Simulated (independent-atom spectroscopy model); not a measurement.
**X-ray reflectivity of Ta / SiO₂**

Simulated: specular X-ray reflectivity by Parratt recursion with Névot-Croce roughness and Henke factors; no beam divergence or background; θ is the grazing angle of incidence, not 2θ. Photon energy 8047.8 eV; layers from the top.

```
layer  density (g/cm³)  thickness (nm)  roughness of its top (nm)
   Ta               16            24.3                       0.17
 SiO₂              2.2       substrate                       0.95
```

```tsv
θ (°)	log₁₀ R
0.09	-0.01
0.13	-0.02
0.17	-0.03
0.21	-0.03
0.25	-0.04
0.29	-0.05
0.33	-0.06
0.37	-0.08
0.41	-0.10
0.45	-0.14
0.49	-0.25
0.53	-0.70
0.57	-0.76
0.61	-1.34
0.65	-1.24
0.69	-1.28
0.73	-1.87
0.77	-1.75
0.81	-1.62
0.85	-1.96
0.89	-2.34
0.93	-2.04
0.97	-2.04
1.01	-2.40
1.05	-2.61
1.09	-2.38
1.13	-2.39
1.17	-2.68
1.21	-2.85
1.25	-2.69
1.29	-2.69
1.33	-2.89
1.37	-3.06
1.41	-2.98
1.45	-2.95
1.49	-3.08
1.53	-3.23
1.57	-3.22
1.61	-3.19
1.65	-3.26
1.69	-3.38
1.73	-3.42
1.77	-3.41
1.81	-3.44
1.85	-3.53
1.89	-3.59
1.93	-3.60
1.97	-3.62
2.01	-3.68
2.05	-3.74
2.09	-3.77
2.13	-3.79
2.17	-3.83
2.21	-3.88
2.25	-3.92
2.29	-3.95
2.33	-3.98
2.37	-4.02
2.41	-4.06
2.45	-4.09
```

The reflectivity stays below one half from 0.53° on. Away from its ends the grid shows 7 minima deeper than 0.02 in log₁₀ R, and log₁₀ R is -4.1 at 2.45°.
